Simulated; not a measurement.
SnO₂ (rutile), relaxed and computed with several functionals (plane waves, PAW).

| functional | a (Å) | c (Å) | V (Å³/atom) | gap (eV) | B₀ by P(V) fit (GPa) |
|---|---|---|---|---|---|
| HSE06 | 4.755 | 3.188 | 12.01 | 2.93 | 203 |
| r²SCAN | 4.759 | 3.200 | 12.08 | 1.79 | 200 |
| LDA | 4.720 | 3.189 | 11.84 | 1.18 | 201 |
| PBE | ? | ? | ? | ? | ? |

Problem. Complete the blanks.

Solution. 
- PBE, a (Å): 4.828
- PBE, c (Å): 3.238
- PBE, V (Å³/atom): 12.58
- PBE, gap (eV): 0.68
- PBE, B₀ by P(V) fit (GPa): 165

All cells were relaxed under the symmetry of their starts (and spin orders); stability against distortions was not tested throughout. Spin–orbit coupling is left out wherever it is not named.

Potentials: the earlier of the program's two PAW sets. The files were generated under PBE; for other functionals the program regenerates the frozen cores, and for LDA and PBEsol the local potential too.

The program is a plane-wave DFT code.
